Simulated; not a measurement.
**AlB2-type AcSn2**

Level of theory: DFT, PBEsol, scalar-relativistic, no spin polarisation; plane waves to 600 eV with PAW datasets, 8×8×8 k-mesh, Gaussian smearing of 0.05 eV; PAW files: the program's generated set soft_2.

```
Ac Sn
1.0
     5.02604    0.00000    0.00000
    -2.51302    4.35268    0.00000
     0.00000    0.00000    4.30037
Ac Sn
1 2
Direct
  0.00000 0.00000 0.00000
  0.33333 0.66667 0.50000
  0.66667 0.33333 0.50000
```

This is a trial structure made by placing the elements on a prototype's sites, so it needn't be the stable form.

The cell has space group P6/mmm (read at 0.01 Å). In it the stress is 0.07, 0.07, -0.05, 0.00, 0.00, 0.00 GPa, so the shape isn't fully relaxed, and the largest force component 0.000 eV/Å. Each change below starts from this cell, without further relaxation. Stress is in GPa, positive in compression, in the order xx, yy, zz, yz, xz, xy; energies are counted from the cell above and are free energies with the smearing's entropy, which match forces and stress in a metal.

Question: What happens when atom 2 (Sn) is moved by 0.05 Å along y?

Answer: The energy changes by 5.6 meV per cell, and the force on it along the shift is -0.224 eV/Å (−F/u = 4.48 eV/Å²). Stress: -0.27, 0.56, 0.02, 0.00, 0.00, 0.00.
```
atom  Fx (eV/Å)      Fy     Fz
 Ac1      0.000   0.058  0.000
 Sn2      0.000  -0.224  0.000
 Sn3      0.000   0.166  0.000
```
In a harmonic crystal the energy would rise by −½F·u = ½ × 4.48 × 0.05² eV = 5.6 meV, which matches.

Question: What stress follows from an engineering strain of 3 % in yz, atoms carried along?

Answer: 0.13, 0.12, 0.04, -0.70, 0.00, 0.00 GPa; the energy changes by 6.3 meV per cell.
The change of the stress over the strain gives a clamped-atom stiffness of about 23 GPa for this component.
In a harmonic crystal the energy would rise by V(½Cε² − σ₀ε), with σ₀ the stress of the unstrained cell, = 6.2 meV, which matches.

No spin–orbit coupling, a notable omission for heavy elements.

Run times: 3 timed runs behind this (PBEsol single point; inputs of 3 atoms) took 14 to 21 s of wall time each, on 4 threads (processor not recorded). The program was a development build.
